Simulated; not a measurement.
A: Zn (hcp, Mg type), a = 2.622 Å, b = 2.622 Å, c = 5.193 Å, α = 90.00°, β = 90.00°, γ = 120.00°
B: Y (hcp, Mg type), a = b = 3.6557 Å, c = 5.6788 Å, α = β = 90.00°, γ = 120.00°
C: hypothetical SnS₂ (rutile), a = b = 6.201 Å, c = 3.807 Å, α = β = γ = 90.00°

Scan: energy against volume (even scaling of the relaxed cell, symmetry kept). One method and one kind of scan serve all of them; meshes and ranges differ. All were relaxed with their symmetry unable to fall. At this level the bands of SnS2 touch or barely overlap. SnS2 was placed on the rutile prototype; in this space group it isn't among the measured cells at hand, so it is a hypothetical phase, unless it forms under other conditions; the measured ambient cells at hand have space group No. 164. The PAW data are the program's earlier set. Y is run without spin polarisation.

Problem. Rank these by bulk modulus at fixed cell shape (fitted) (highest first), as PBE (plane waves to 420 eV, PAW, scalar-relativistic) gives it.

Solution. A (73.1 GPa), C (58.1 GPa), B (40.6 GPa)

(Under strain, the slope of the energy per volume gives the stress and its curvature an elastic modulus.)
